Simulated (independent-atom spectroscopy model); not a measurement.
# X-ray reflectivity of AlAs / SiO₂

Calculated: specular X-ray reflectivity by Parratt recursion with Névot-Croce roughness and Henke factors; no beam divergence or background; θ is the grazing angle of incidence, not 2θ. Photon energy 10000 eV; layers from the top.

| layer | density (g/cm³) | thickness (nm) | roughness of its top (nm) |
| --- | --- | --- | --- |
| AlAs | 3.21 | 2.99 | 0.19 |
| SiO₂ | 2.2 | substrate | 0.29 |

| θ (°) | log₁₀ R |
| --- | --- |
| 0.1 | -0.01 |
| 0.15 | -0.02 |
| 0.2 | -0.88 |
| 0.25 | -1.44 |
| 0.3 | -1.79 |
| 0.35 | -2.06 |
| 0.4 | -2.27 |
| 0.45 | -2.47 |
| 0.5 | -2.64 |
| 0.55 | -2.80 |
| 0.6 | -2.95 |
| 0.65 | -3.10 |
| 0.7 | -3.25 |
| 0.75 | -3.40 |
| 0.8 | -3.54 |
| 0.85 | -3.69 |
| 0.9 | -3.84 |
| 0.95 | -3.98 |
| 1 | -4.13 |
| 1.05 | -4.27 |
| 1.1 | -4.39 |
| 1.15 | -4.51 |
| 1.2 | -4.60 |
| 1.25 | -4.67 |
| 1.3 | -4.72 |
| 1.35 | -4.76 |
| 1.4 | -4.79 |
| 1.45 | -4.81 |
| 1.5 | -4.84 |
| 1.55 | -4.86 |
| 1.6 | -4.89 |
| 1.65 | -4.93 |
| 1.7 | -4.97 |
| 1.75 | -5.02 |
| 1.8 | -5.08 |
| 1.85 | -5.14 |
| 1.9 | -5.21 |
| 1.95 | -5.28 |
| 2 | -5.36 |
| 2.05 | -5.45 |

The reflectivity stays below one half from 0.2° on. Away from its ends the grid shows no minima deeper than 0.02 in log₁₀ R, and log₁₀ R is -5.4 at 2.05°.
